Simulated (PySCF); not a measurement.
A molecule has these computed properties:

```
Item                                                                                                Value
----------------------------------------------------------------------------------------------  ---------
highest occupied level (CAM-B3LYP/def2-TZVPD, PySCF; gas phase, geometry PBE-D3(BJ)/def2-TZVP)  -15.72 eV
highest occupied level (M06-2X/def2-TZVPD, PySCF; gas phase, geometry PBE0-D3(BJ)/def2-TZVP)    -15.38 eV
orbital gap (CAM-B3LYP/def2-TZVPD, PySCF; gas phase, geometry PBE-D3(BJ)/def2-TZVP)               7.54 eV
orbital gap (M06-2X/def2-TZVPD, PySCF; gas phase, geometry PBE0-D3(BJ)/def2-TZVP)                 7.03 eV
orbital gap (PBE/def2-TZVPD, PySCF; gas phase, geometry PBE0-D3(BJ)/def2-TZVP)                    3.24 eV
highest occupied level (PBE/def2-TZVPD, PySCF; gas phase, geometry PBE0-D3(BJ)/def2-TZVP)       -13.36 eV
```

Identify it.
(A) HGeO+ (SMILES [OH+]=[Ge])
(B) H5GeSi+ (SMILES [SiH3][GeH2+])
(C) CH6GeS (SMILES C[S][GeH3])
(D) FGe+ (SMILES [F][Ge+])

B, H5GeSi+ (SMILES [SiH3][GeH2+]). The others differ: HGeO+ (SMILES [OH+]=[Ge]) has orbital gap 5.87 eV (PBE/def2-TZVPD, PySCF) and orbital gap 10.84 eV (CAM-B3LYP/def2-TZVPD, PySCF; gas phase, geometry ωB97X-D3(BJ)/def2-TZVP); CH6GeS (SMILES C[S][GeH3]) has highest occupied level -5.60 eV (PBE/def2-TZVPD, PySCF; gas phase, geometry TPSSh-D3(BJ)/def2-SVP) and orbital gap 4.58 eV (PBE/def2-TZVPD, PySCF; gas phase, geometry TPSSh-D3(BJ)/def2-SVP); FGe+ (SMILES [F][Ge+]) has orbital gap 5.71 eV (PBE/def2-TZVPD, PySCF; gas phase, geometry PBE0-D3(BJ)/def2-TZVPD) and orbital gap 10.04 eV (M06-2X/def2-TZVPD, PySCF; gas phase, geometry PBE0-D3(BJ)/def2-TZVPD).
